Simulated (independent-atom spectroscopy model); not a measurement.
Calculated for a thin film: kinematic factor at the mean atomic weight, Rutherford cross section in the laboratory frame with L'Ecuyer screening, area = atoms × cross section. Energy loss, isotope splitting and nuclear resonances are left out, resolution is ideal, and atoms about as light as the ion give no peak. Conditions: 1 MeV ⁴He ions, scattering angle 165°.

Task: Which composition gives this spectrum?

```
energy (keV)  relative intensity
         315                 1.4
         856                31.0
         892               100.0
```

In this model the signal per atom, relative to the largest, is 0.0135 for the peak at 315, 0.620 for the peak at 856, 1.00 for the peak at 892.

A. Ba₂RuN₂
B. Ba₃RuN₃
C. Ba₂Ru₃N
D. Ba₂Ru₂N₃

Result: A. Assignments: 315 N, 856 Ru, 892 Ba. Intensity over signal per atom gives N 1.4/0.0135 ≈ 100, Ru 31.0/0.620 ≈ 50, Ba 100.0/1.00 ≈ 100, in the ratio 2 : 1 : 2.
